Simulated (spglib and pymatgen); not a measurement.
Space group Fd-3m, origin choice 1 (No. 227); a = b = c = 7.0950 Å, α = β = γ = 90.00°

```tsv
atom	site	symmetry	x	y	z
Zr	8b	-43m	0.5000	0.5000	0.5000
Fe	16c	.-3m	0.1250	0.1250	0.1250
```

Q: How many optical modes are there at Γ, of which symmetry, and which show in IR and Raman spectra?

A: Point group m-3m, 6 atoms in the primitive cell, 18 modes. Γ = T2g + A2u + Eu + 3T1u + T2u. Acoustic: T1u. IR active: 2T1u. Raman active: T2g. Silent: A2u + Eu + T2u. (Labels as in phonopy's character tables, standard setting.)

Coordinates from mp-1718 of the Materials Project (computed, not measured). By spglib and pymatgen, symprec 0.01 Å.
